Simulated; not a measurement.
GdTe₂ in space group P4/nmm (No. 129; Gd on 2c, Te on 2a, Te on 2c), the unnamed program at the r²SCAN level (PAW), all energies at zero smearing, with the estimated change up to a 700 eV cutoff added, with one set of potentials and settings (totals compare only within such a set). Cell of 6 atoms (2 Gd, 4 Te): -46679.950 eV.

| element | reference phase | E (eV/atom) |
|---|---|---|
| Gd | P6_3/mmc, 2 atoms in the cell, spin-polarised | -9346.2400 |
| Te | P3_121, 3 atoms in the cell | -6994.8235 |

Formation energy per atom, worked out: (-46679.950 − 2×(-9346.2400) − 4×(-6994.8235))/6 = -1.363 eV/atom (-131 kJ per mol of atoms), at 0 K, without zero-point energy or fitted corrections.

The workflow started from a Materials Project entry (that database holds measured and hypothetical structures alike); the Crystallography Open Database copy checked does not list it. Whether it is the stable phase at ambient conditions was not checked. The r²SCAN relaxation kept the symmetry of its start; its stability against distortions is not shown here. Spin order of the final state: ferromagnetic, chosen from 3 collinear starts compared on coarse meshes (ties went to the first, and starts can fall back to one state), not a proven ground state. Caveat: open 4f shells can settle in a state that is not the lowest. Other orbital occupations within this spin state were not tried. No Hubbard U is applied. The references are the lowest solids computed at this level, not always the standard phases. Scalar-relativistic: spin–orbit coupling is off unless named, which matters more the heavier the elements.

Potentials: the later of the program's two PAW sets.
